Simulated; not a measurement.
## Pa: levels along high-symmetry lines

```xyz
1
Lattice="-1.9648 1.9648 1.5841 1.9648 -1.9648 1.5841 1.9648 1.9648 -1.5841" Properties=species:S:1:pos:R:3 pbc="T T T"
Pa    0.0000    0.0000    0.0000
```

Structure from Materials Project entry mp-62 (possibly hypothetical), not relaxed further.

Semilocal functionals without a Hubbard term describe localised f shells poorly; where the shell is localised, the real material differs.

No spin–orbit coupling, which matters for the heavy atoms here.

All numbers below come from DFT, LDA, all-electron LAPW, scalar-relativistic.

The runs use a Γ-centred 13×13×13 k mesh, Fermi–Dirac smearing of 0.05 eV, basis error target 1 meV/atom, no spin polarisation.

Points in fractions of the reciprocal vectors of this cell: Γ (0, 0, 0), X (0, 0, 0.5), M (-0.5, 0.5, 0.5), Z (0.412, 0.412, -0.412), Z0 (-0.412, 0.588, 0.412), P (0.25, 0.25, 0.25). The path joins them by straight lines in the order Γ–X–M–Γ–Z–Z0–M–X–P; legs that retrace an earlier one aren't tabulated. Energies are in eV from the Fermi level.

Problem. Is there a gap?

Solution. none: with an odd electron count and no spin polarisation the bands can't all be full, a metal in this set-up (spin order or a larger cell could open a gap).

Problem. List the levels between -5 and 2.5 eV at the symmetry points.

Solution. 
Γ: -4.57, -0.37 (×2), -0.31, 0.69, 1.87 (×2)
X: -2.99, -0.52, 0.20, 1.20, 1.55, 1.89, 1.96, 2.35
M: -4.09, -3.30, 0.55, 1.16 (×2), 1.49, 2.29 (×2), 2.47
Z: -3.77, -1.70, 0.43, 1.03 (×2), 1.31, 2.31 (×2)
Z0: -3.77, -1.70, 0.43, 1.03 (×2), 1.31, 2.31 (×2)
P: 0.02 (×2), 0.55, 0.65, 1.39 (×2), 1.42

Run time: the run behind this took 32 s on one thread (processor not recorded). The program was a development build.
